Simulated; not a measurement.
Relaxed CoPdO$_{2}$ (delafossite type, space group R-3m):

```xyz
4
Lattice="1.4074 0.8126 5.8774 -1.4074 0.8126 5.8774 0.0000 -1.6252 5.8774" Properties=species:S:1:pos:R:3 pbc="T T T"
Pd     0.0000     0.0000     0.0000
Co     0.0000     0.0000     8.8161
O      0.0000     0.0000     1.9853
O      0.0000     0.0000    15.6470
```

Computed with PBEsol (plane waves to 420 eV, PAW, scalar-relativistic). k mesh 13×13×13 (Γ-centred), Fermi-Dirac smearing 0.05 eV. With partly filled bands, energies and forces of such displacements shift with the k mesh and the smearing. CoPdO2 is run without spin polarisation and with no Hubbard U. CoPdO2, usually written PdCoO2, is a known metallic delafossite; the cell here was built from the delafossite prototype. CoPdO2 was relaxed with its symmetry unable to fall.

One atom of the cell was then moved (with its periodic images), all else fixed, and the forces (eV/Å) came out as:

| atom | Fx | Fy | Fz |
|---|---|---|---|
| Pd1 | 0.000 | 0.864 | 0.970 |
| Co2 | 0.000 | 10.923 | 6.506 |
| O3 | 0.000 | -11.797 | -8.297 |
| O4 | 0.000 | 0.010 | 0.822 |

Q: Which atom was moved, and by which vector (Å)?

A: O3, by (0.00, 0.33, 0.19), 0.38 Å in all.

(A displaced cell: forces are minus the slopes of the energy, force constants its curvatures, and phonons follow from these.)
